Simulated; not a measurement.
Question: NaZnSb in space group P4/nmm (No. 129; Na on 2c, Zn on 2a, Sb on 2c) is relaxed with PBE in a plane-wave PAW code. What lattice parameters of the conventional cell result?

Answer: a = 4.471 Å, c = 7.500 Å.

Question: Give the free coordinates with the occupied sites.

Answer: In one choice of origin and axes:

| atom | site | symmetry | x | y | z |
|---|---|---|---|---|---|
| Na | 2c | 4mm | 0.0000 | 0.5000 | 0.3426 |
| Zn | 2a | -4m2 | 0.0000 | 0.0000 | 0.0000 |
| Sb | 2c | 4mm | 0.5000 | 0.0000 | 0.2232 |

Question: Is it a metal or does it have a gap at this level?

Answer: No gap at this level.

The workflow started from a Materials Project entry (that database holds measured and hypothetical structures alike); the Crystallography Open Database files this formula in space group No. 129, but the cells were not matched. Whether it is the stable phase at ambient conditions was not checked. The PBE relaxation kept the symmetry of its start; of distortions, only those at the zone centre were tested. Spin–orbit coupling is left out wherever it is not named.

Potentials: the later of the program's two PAW sets.
